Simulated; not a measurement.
Given:

AlN:
Space group P6₃mc (No. 186); a = 3.1065 Å, b = 3.1065 Å, c = 4.9782 Å, α = 90.00°, β = 90.00°, γ = 120.00°

```
atom  site  symmetry       x       y       z
----  ----  --------  ------  ------  ------
Al      2b       3m.  0.6667  0.3333  0.4992
N       2b       3m.  0.3333  0.6667  0.3808
```

This is the r²SCAN-relaxed structure.

Problem. All from plane-wave PAW r²SCAN, unless another level is named. Give the Bader charges.

Solution. Al +2.49, N -2.49 e.

Problem. What about the Born charges (a third of the trace)?

Solution. Al +2.58, N -2.58 e.

Problem. Give the electronic dielectric constant ε∞ (DFPT).

Solution. 4.14 (xx = yy), 4.33 (zz).

Space group P6_3mc (wurtzite). Symmetry was held in the r²SCAN relaxation; phonons on a q-mesh show no instability.

Potentials: the earlier of the program's two PAW sets. The files were generated under PBE; for other functionals the program regenerates the frozen cores, and for LDA and PBEsol the local potential too.
